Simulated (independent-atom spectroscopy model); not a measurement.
Simulated ion backscattering from a thin film (Rutherford cross sections with L'Ecuyer screening, mean atomic weights, no energy loss or resonances); ideal resolution, and atoms about as light as the ion give no peak. Conditions: 0.3 MeV ¹H ions, scattering angle 170°.

Q: Which composition gives this spectrum?

```
energy (keV)  relative intensity
       207.0                0.71
       233.6                 9.1
       260.2                 5.6
       291.8               100.0
```

In this model the signal per atom, relative to the largest, is 0.00709 for the peak at 207.0, 0.0183 for the peak at 233.6, 0.0562 for the peak at 260.2, 1.00 for the peak at 291.8.

A. Nd₂Si₂B₃O₆
B. Nd₂Si₂BO₁₀
C. NdSiBO₅
D. Nd₂Si₂BO₆

A: C. Assignments: 207.0 B, 233.6 O, 260.2 Si, 291.8 Nd. Intensity over signal per atom gives B 0.71/0.00709 ≈ 100, O 9.1/0.0183 ≈ 500, Si 5.6/0.0562 ≈ 100, Nd 100.0/1.00 ≈ 100, in the ratio 1 : 5 : 1 : 1.
